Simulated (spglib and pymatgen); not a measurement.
**BaSi structure problem**

```
CELL_PARAMETERS angstrom
      2.53710    -6.06271     0.00000
      2.53710     6.06271     0.00000
      0.00000     0.00000     4.14941
ATOMIC_POSITIONS crystal
  Ba 0.14011 0.85989 0.75000
  Ba 0.85989 0.14011 0.25000
  Si 0.44286 0.55714 0.75000
  Si 0.55714 0.44286 0.25000
```

Problem. Give the reciprocal lattice vectors (with 2π) and the volume of the Brillouin zone.

Solution. rows in 1/Å:
```
 1.2383  -0.5182   0.0000
 1.2383   0.5182   0.0000
 0.0000   0.0000   1.5142
```

Zone volume 1.943 Å⁻³.

Problem. How many irreducible k-points remain of a Γ-centred 9×9×11 mesh, with time reversal?

Solution. 150 of 891.

The structure is the DFT-relaxed one (GGA, GGA+U or r2SCAN) of Materials Project entry mp-2499. (spglib and pymatgen; tolerance 0.01 Å.)
